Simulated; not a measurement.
Given:

K2O:
Space group Fm-3m (No. 225); a = 6.183 Å, b = 6.183 Å, c = 6.183 Å, α = 90.00°, β = 90.00°, γ = 90.00°

```tsv
atom	site	symmetry	x	y	z
K	8c	-43m	0.2500	0.2500	0.2500
O	4a	m-3m	0.0000	0.0000	0.0000
```
(The calculation used a cell of 3 atoms; values per cell refer to that cell.)

This is the LDA-relaxed structure.

### Question
All from LDA in a plane-wave PAW code, unless another level is named. Predict the Debye temperature from the elastic constants.

### Answer
306 K.

### Question
Predict the zero-point energy.

### Answer
32.3 meV/atom.

The cell was relaxed with LDA under the symmetry of its start; phonons on a q-mesh show no instability.

Potentials: the later of the program's two PAW sets.
